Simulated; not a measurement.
LaN (rock salt)

```yaml
crystal:
  lattice:
    - [0.00000, 2.65522, 2.65522]
    - [2.65522, 0.00000, 2.65522]
    - [2.65522, 2.65522, 0.00000]
  atoms:
    - { symbol: La, position: [0.50000, 0.50000, 0.50000] }
    - { symbol: N, position: [0.00000, 0.00000, 0.00000] }
```

The slice is a {100} plane (indices of the conventional cell) through the point (0.000, 0.000, 0.000) (fractional), spanned by u = [100] and v = [0 1 -1] in vectors of this cell: u (3.76 Å) and v (3.76 Å, at 90° to u). It covers one period; positions are fractions (u, v).

Level of theory: PBE (plane waves to 420 eV, PAW, scalar-relativistic). k mesh 15×15×15. Near the nuclei the fields are pseudised (PAW); where an atom keeps semicore shells as valence, they peak there. At this level the bands of LaN touch or barely overlap. LaN is run without spin polarisation. LaN was relaxed with its symmetry unable to fall. The relaxation of LaN began in P3_121 and ended in this group.

Three fields on this plane, each scaled to ten steps between its own extremes (0 low, 9 high; the total valence density on a logarithmic scale, the potential cut 8 eV below its top; x marks points blanked near nuclei; v = 0 in the bottom row):

Map A
```
|xxxxxx987767789xxxxx|
|xxxxx88754445788xxxx|
|xxxxx76420002467xxxx|
|xxxx7520000000257xxx|
|xx8752000xxx0002578x|
|9986200xxxxxxx002689|
|987400xxxxxxxxx00478|
|875200xxxxxxxxx00257|
|77400xxxxxxxxxxx0047|
|76400xxxxxxxxxxx0046|
|77400xxxxxxxxxxx0047|
|875200xxxxxxxxx00257|
|987400xxxxxxxxx00478|
|9986200xxxxxxx002689|
|xx8752000xxx0002578x|
|xxxx7520000000257xxx|
|xxxxx76420002467xxxx|
|xxxxx88754445788xxxx|
|xxxxxx987767789xxxxx|
|xxxxxx998777899xxxxx|
```

Map B
```
|xxxxxx631000136xxxxx|
|xxxxx74100000147xxxx|
|xxxxx42112221124xxxx|
|xxxx4213578753124xxx|
|xx7421479xxx9741247x|
|7642148xxxxxxx841246|
|431137xxxxxxxxx73113|
|110159xxxxxxxxx95101|
|00027xxxxxxxxxxx7200|
|00028xxxxxxxxxxx8200|
|00027xxxxxxxxxxx7200|
|110159xxxxxxxxx95101|
|431137xxxxxxxxx73113|
|7642148xxxxxxx841246|
|xx7421479xxx9741247x|
|xxxx4213578753124xxx|
|xxxxx42112221124xxxx|
|xxxxx74100000147xxxx|
|xxxxxx631000136xxxxx|
|xxxxxx741000147xxxxx|
```

Map C
```
|xxxxxx531000135xxxxx|
|xxxxx64322122346xxxx|
|xxxxx64444444446xxxx|
|xxxx6556777776556xxx|
|xx6656789xxx9876566x|
|5544579xxxxxxx975445|
|333468xxxxxxxxx86433|
|112479xxxxxxxxx97421|
|00247xxxxxxxxxxx7420|
|00147xxxxxxxxxxx7410|
|00247xxxxxxxxxxx7420|
|112479xxxxxxxxx97421|
|333468xxxxxxxxx86433|
|5544579xxxxxxx975445|
|xx6656789xxx9876566x|
|xxxx6556777776556xxx|
|xxxxx64444444446xxxx|
|xxxxx64322122346xxxx|
|xxxxxx531000135xxxxx|
|xxxxxx531000135xxxxx|
```

Task: Assign the maps to these fields: electron localisation function (ELF); valence electron density; electrostatic potential energy of an electron, from the cell's mean.

Result: A is the electrostatic potential energy of an electron, from the cell's mean; B is the electron localisation function (ELF); C is the valence electron density.
